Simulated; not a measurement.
Relaxation of Ti$_{4}$Al$_{10}$In

Computed with an electronic-structure code, DFT PBE, scalar-relativistic, plane waves, PAW. (420 eV cutoff, 4×4×4 k-mesh, shifted by half a step, Gaussian smearing of 0.10 eV, no spin polarisation)

What was changed: In on a Al site beside a Al vacancy, charge +0, atoms relaxed.


Spin polarisation was left out.

Command:

```bash
dft run input.yaml --threads 4 --pin off --max-ram 10240MiB --backend cpu --events-out ev --progress --plain --runs-dir out
```

Input:

```yaml
crystal:
  lattice:
    - [-3.9797267067, 3.9797267067, 3.9797267067]
    - [3.9797267067, -3.9797267067, 3.9797267067]
    - [3.9797267067, 3.9797267067, -3.9797267067]
  atoms:
    - { symbol: Ti, position: [0.0, 0.5, 0.5] }
    - { symbol: Ti, position: [0.5, 0.0, 0.5] }
    - { symbol: Ti, position: [0.5, 0.5, 0.0] }
    - { symbol: Ti, position: [0.0, 0.0, 0.0] }
    - { symbol: In, position: [0.25, 0.25, 0.5] }
    - { symbol: Al, position: [0.75, 0.75, 0.5] }
    - { symbol: Al, position: [0.75, 0.25, 0.0] }
    - { symbol: Al, position: [0.25, 0.75, 0.0] }
    - { symbol: Al, position: [0.75, 0.0, 0.25] }
    - { symbol: Al, position: [0.75, 0.5, 0.75] }
    - { symbol: Al, position: [0.25, 0.0, 0.75] }
    - { symbol: Al, position: [0.5, 0.75, 0.75] }
    - { symbol: Al, position: [0.0, 0.25, 0.75] }
    - { symbol: Al, position: [0.0, 0.75, 0.25] }
    - { symbol: Al, position: [0.5, 0.25, 0.25] }
basis:
  ecutwfc: 420
  xc_grid: 2
kpoints:
  mp_grid: { grid: [4, 4, 4], shift: [0.5, 0.5, 0.5] }
hamiltonian:
  xc: pbe
scf:
  occupations: { method: gaussian, width: 0.1 }
output:
  forces: true
  stress: false
  eigenvalues: true
  write_density: true
  write_potential: true
  elf: true
  volumetric_format: npy
relax:
  adjacent_minimum: "off"
  f_tol: 0.02
  max_steps: 60
```

F is the free energy.

Steps:

```
step F − F(1) (eV) largest force component (eV/Å)
   1         0.0000                           0.647
   2        -0.2722                           0.459
   3        -0.3459                           0.096
   4        -0.3472                           0.009
   5        -0.3472                           0.009
```

Relaxed structure:

```cif
data_structure
_symmetry_space_group_name_H-M 'P 1'
_symmetry_Int_Tables_number 1
_cell_length_a 6.8931
_cell_length_b 6.8931
_cell_length_c 6.8931
_cell_angle_alpha 109.471
_cell_angle_beta 109.471
_cell_angle_gamma 109.471
_cell_volume 252.13
loop_
_atom_site_label
_atom_site_type_symbol
_atom_site_fract_x
_atom_site_fract_y
_atom_site_fract_z
_atom_site_occupancy
Ti1 Ti 0.98704 0.50616 0.50905 1
Ti2 Ti 0.51128 0.01115 0.50814 1
Ti3 Ti 0.51128 0.50314 0.00013 1
Ti4 Ti 0.98704 0.97799 0.98088 1
In1 In 0.24410 0.26192 0.48218 1
Al1 Al 0.73369 0.74385 0.48984 1
Al2 Al 0.76449 0.25423 0.01026 1
Al3 Al 0.25448 0.74369 0.01079 1
Al4 Al 0.74376 0.99667 0.24708 1
Al5 Al 0.75423 0.50005 0.75417 1
Al6 Al 0.24999 0.99931 0.75068 1
Al7 Al 0.49476 0.75598 0.74520 1
Al8 Al 0.00955 0.25622 0.76947 1
Al9 Al 0.00955 0.74008 0.25333 1
Al10 Al 0.49476 0.24956 0.23878 1
```

It takes space group Cm (No. 8, monoclinic). The conventional cell has a = 11.256 Å, b = 7.959 Å, c = 7.959 Å, α = 90.00°, β = 135.00°, γ = 90.00°. Ti (site symmetry 1) is surrounded by 10 Al at 2.69 to 2.88 Å and 1 In at 2.83 Å. Ti (site symmetry 1) has 10 Al at 2.75 to 2.86 Å and 1 In at 2.92 Å as nearest neighbours. Around In (site symmetry m) lie 7 Al at 2.78 to 2.99 Å and 4 Ti at 2.83 to 2.92 Å. Around Al (site symmetry m) lie 4 Ti at 2.76 to 2.77 Å and 7 Al at 2.78 to 2.91 Å. Around Al (site symmetry m) lie 7 Al at 2.73 to 2.90 Å and 4 Ti at 2.81 to 2.83 Å. Al (site symmetry m) has 7 Al at 2.74 to 2.90 Å and 4 Ti at 2.80 to 2.83 Å as nearest neighbours. Al (site symmetry m) has 7 Al at 2.76 to 2.94 Å and 4 Ti at 2.78 to 2.87 Å and 1 In at 2.82 Å as nearest neighbours. Al (site symmetry m) has 4 Ti at 2.69 to 2.75 Å and 7 Al at 2.81 to 2.90 Å and 1 In at 2.88 Å as nearest neighbours.

The run converged. It took 110 s on 4 threads of AMD EPYC 7R43 64-Core Processor (Zen 3), with other jobs on the host, peak memory 0.9 GiB.